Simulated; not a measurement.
Ti:
```cif
data_Ti2
_chemical_formula_sum 'Ti2'
_space_group_name_H-M_alt 'P63/mmc'
_space_group_IT_number 194
_space_group_name_Hall '-P 6c 2c'
_cell_length_a 2.90168
_cell_length_b 2.90168
_cell_length_c 4.58520
_cell_angle_alpha 90.000
_cell_angle_beta 90.000
_cell_angle_gamma 120.000
loop_
_atom_site_label
_atom_site_type_symbol
_atom_site_symmetry_multiplicity
_atom_site_Wyckoff_symbol
_atom_site_fract_x
_atom_site_fract_y
_atom_site_fract_z
_atom_site_occupancy
Ti1 Ti 2 c 0.33333 0.66667 0.25000 1
```

Relaxed at zero pressure with DFT-PBEsol with PAW potentials.

Problem. The volume is lowered by 3 % and shape and atoms relax at that volume. What pressure results, and how do the axes share the change?

Solution. 3.8 GPa; a -1.0 %, b -1.0 %, c -1.0 %; the energy rises by 6 meV/atom.

Problem. Give the new structure.

Solution. 
Space group P6₃/mmc (No. 194); a = b = 2.872 Å, c = 4.541 Å, α = β = 90.00°, γ = 120.00°

```csv
atom,site,symmetry,x,y,z
Ti,2c,-6m2,0.3333,0.6667,0.2500
```

The phase is kept; no other phase was compared at this pressure.

Space group P6_3/mmc (hcp (Mg type)). Symmetry was held in the PBEsol relaxation; of distortions, only those at the zone centre were tested. The run is not spin-polarised. Axis ratios of metals converge slowly with the k-mesh, so a and c are less sure than the volume.

Potentials: the earlier of the program's two PAW sets. The files were generated under PBE; for other functionals the program regenerates the frozen cores, and for LDA and PBEsol the local potential too.
